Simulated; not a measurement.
InF$_{3}$:
```yaml
crystal:
  lattice:
    - [2.69851, 1.55798, 4.83140]
    - [-2.69851, 1.55798, 4.83140]
    - [0.00000, -3.11597, 4.83140]
  atoms:
    - { symbol: In, position: [0.50000, 0.50000, 0.50000] }
    - { symbol: In, position: [0.00000, 0.00000, 0.00000] }
    - { symbol: F, position: [0.37309, 0.75000, 0.12691] }
    - { symbol: F, position: [0.62691, 0.25000, 0.87309] }
    - { symbol: F, position: [0.12691, 0.37309, 0.75000] }
    - { symbol: F, position: [0.87309, 0.62691, 0.25000] }
    - { symbol: F, position: [0.75000, 0.12691, 0.37309] }
    - { symbol: F, position: [0.25000, 0.87309, 0.62691] }
```

Relaxed with PBEsol.

Question: Give the optical modes at the zone centre with their infrared activity from DFPT, the unnamed program at the PBEsol level (PAW).

Answer: Transverse frequencies, without the LO–TO term; a row sums one degenerate level.

```tsv
ω (cm⁻¹)	degeneracy	IR ((D/Å)²/amu)	activity
104	2	0.00	IR-inactive
116	2	1.69	IR
147	1	4.54	IR
147	2	3.16	IR
149	1	0.00	IR-inactive
203	1	0.00	IR-inactive
211	1	0.00	IR-inactive
253	2	0.00	IR-inactive
286	2	6.10	IR
292	1	0.00	IR-inactive
396	2	0.00	IR-inactive
499	1	11.51	IR
504	2	18.26	IR
583	1	0.00	IR-inactive
```

Question: How high does the top mode go among those that the LO–TO term moves?

Answer: 578 cm⁻¹ for q along x, 578 cm⁻¹ for q along y, 585 cm⁻¹ for q along z.

Space group R-3c. The workflow started from a Materials Project entry (that database holds measured and hypothetical structures alike); the Crystallography Open Database files this formula in space group No. 167, but the cells were not matched. Whether it is the stable phase at ambient conditions was not checked. Symmetry was held in the PBEsol relaxation; phonons on a q-mesh show no instability.

Potentials: the later of the program's two PAW sets.
